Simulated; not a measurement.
LaOF (P4/nmm), relaxed with HSE06 (plane waves, PAW): a = b = 4.071 Å, c = 5.827 Å, α = β = γ = 90.00°.

```
Item                  Result
--------------------  ------
gap (eV)                6.41
B₀ by P(V) fit (GPa)     112
```

### Question
The same phase is relaxed and computed with r²SCAN in the same code. What are the cell and these values now?

### Answer
a = b = 4.0765 Å, c = 5.8256 Å, α = β = γ = 90.00°.

gap (eV): 5.05
B₀ by P(V) fit (GPa): 114

Standing as an ambient phase not checked: LaOF, P4/nmm (La on 2c, O on 2b, F on 2a). All cells were relaxed under the symmetry of their starts (and spin orders); stability against distortions was not tested throughout. Scalar-relativistic: spin–orbit coupling is off unless named, which matters more the heavier the elements.

Potentials: the later of the program's two PAW sets.

The program is a plane-wave DFT code.
